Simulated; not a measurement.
# Structure search for NiTeH

The calculation used an electronic-structure code, DFT PBE, scalar-relativistic, plane waves, PAW. Settings: cutoff 420 eV, Γ-centred meshes spaced at most about 0.3 Å⁻¹, and about 0.25 Å⁻¹ or finer for metals (2π included), Gaussian smearing. Spin is collinear in cells that carry moments; the others ran without spin or lost their moments.

Formation energies are uncorrected and refer to the elements' standard structures at the same level (H₂ as a molecule).

All energies are static (0 K, no zero-point motion). The comparison covers the computed candidates alone. No dispersion correction is applied, so the spacing and binding between layers, chains or molecules are poorly described (P4/nmm at 15.4 Å³/atom, P4/nmm at 15.2 Å³/atom), and this can change margins and order among such cells. These runs have no spin–orbit coupling, which can matter for Te. The reference form of Te is held partly by dispersion forces, which this level lacks. With hydrogen, zero-point motion can shift formation energies by some tens of meV/atom. Another magnetic order may lie lower.

Invented guesses were relaxed alike, and ends that match in structure, energy and magnetic state were merged. ΔE counts from the first row. Coordination counts H or Te atoms around Ni (for each partner element, those within 1.25 times its shortest distance or 1.15 times the sum of covalent radii, where it is the nearest in units of that sum or under 1.3; a plus sign parts groups by distance over the sum of covalent radii). The ends were matched against large subsets of the Crystallography Open Database and the Materials Project, so a missing match doesn't prove that a structure is unreported.

| # | reached from | type and space group | atoms | Å³/atom | coordination | ΔE (meV/atom) | gap on mesh (eV) | moments | in databases |
| --- | --- | --- | --- | --- | --- | --- | --- | --- | --- |
| 1 | CsTeAu type (Pmma), changed on relaxing | P4/mmm (No. 123) | 3 | 14.6 | Ni 6 | 0 | 0.00 | none | no match |
| 2 | CaMnSi type (P4/nmm) | P4/nmm (No. 129) | 6 | 15.4 | Ni 4+4 | 35 | 0.00 | none | no match |
| 3 | a cell proposed by chemical analogy | P4/nmm (No. 129) | 6 | 15.2 | Ni 8+1 | 96 | 0.00 | none | no match |
| 4 | random cell | P4_2/mmc (No. 131) | 6 | 16.4 | Ni 4 | 208 | 0.00 | parallel, 0.2 μB | no match |

The lowest: Space group P4/mmm (No. 123), tetragonal, a = 3.736 Å, c = 3.144 Å. Ni has 2 H at 1.57 Å and 4 Te at 2.64 Å; around Te lie 4 Ni at 2.64 Å, 8 H at 3.07 Å and 2 Te at 3.14 Å; around H lie 2 Ni at 1.57 Å and 8 Te at 3.07 Å. Its energy over the elements is +0.04 eV/atom. A positive value: parting into the elements would lower its energy. An observed structure of this formula, if there is one, may be missing.

```cif
data_structure
_symmetry_space_group_name_H-M 'P4/mmm'
_symmetry_Int_Tables_number 123
_cell_length_a 3.7362
_cell_length_b 3.7362
_cell_length_c 3.1440
_cell_angle_alpha 90.000
_cell_angle_beta 90.000
_cell_angle_gamma 90.000
_cell_volume 43.89
loop_
_atom_site_label
_atom_site_type_symbol
_atom_site_symmetry_multiplicity
_atom_site_Wyckoff_symbol
_atom_site_fract_x
_atom_site_fract_y
_atom_site_fract_z
_atom_site_occupancy
Ni1 Ni 1 c 0.50000 0.50000 0.00000 1
Te1 Te 1 a 0.00000 0.00000 0.00000 1
H1 H 1 d 0.50000 0.50000 0.50000 1
```

The second: Space group P4/nmm (No. 129), tetragonal, a = 3.565 Å, c = 7.293 Å. Ni is surrounded by 4 H at 1.83 Å, 4 Ni at 2.52 Å and 4 Te at 2.71 Å; around Te lie 1 H at 2.45 Å, 4 Ni at 2.71 Å and 4 H at 3.01 Å; H has 4 Ni at 1.83 Å, 1 Te at 2.45 Å, 4 H at 2.65 Å and 4 Te at 3.01 Å. Counting H or Te atoms around Ni, the first has Ni 6 and the second has Ni 4+4. Cells relaxed within their symmetry can be saddle points.

```cif
data_structure
_symmetry_space_group_name_H-M 'P 1'
_symmetry_Int_Tables_number 1
_cell_length_a 3.5648
_cell_length_b 3.5648
_cell_length_c 7.2930
_cell_angle_alpha 90.000
_cell_angle_beta 90.000
_cell_angle_gamma 90.000
_cell_volume 92.68
loop_
_atom_site_label
_atom_site_type_symbol
_atom_site_fract_x
_atom_site_fract_y
_atom_site_fract_z
_atom_site_occupancy
Ni1 Ni 0.50000 0.50000 0.00000 1
Ni2 Ni 0.00000 0.00000 0.00000 1
Te1 Te 0.00000 0.50000 0.28005 1
Te2 Te 0.50000 0.00000 0.71995 1
H1 H 0.00000 0.50000 0.94456 1
H2 H 0.50000 0.00000 0.05544 1
```

Some types were kept out of the candidates beforehand, so the set may lack a known form.
